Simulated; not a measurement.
Au:
```yaml
crystal:
  lattice:
    - [2.74078, 0.00000, 0.00000]
    - [-1.37039, 2.37359, 0.00000]
    - [0.00000, 0.00000, 26.00000]
  atoms:
    - { symbol: Au, position: [0.00000, 0.00000, 0.50000] }
```
Free-standing layer in the xy plane with vacuum along z and no interaction between images.

Relaxed with PBE.

All from DFT-PBE with PAW potentials, unless another level is named. Give the electronic character.

metallic.

Next, the work function?

5.50 eV.

Next, the gap with spin–orbit coupling?

none.

Space group P6/mmm (flat triangular-type). The layer was typed in or built on a layer type; whether it exists free-standing was not checked. It is flat by the symmetry kept. The cell was relaxed with PBE under the symmetry of its start; its stability against distortions is not shown here. Spin–orbit coupling is left out wherever it is not named.

Potentials: the earlier of the program's two PAW sets.
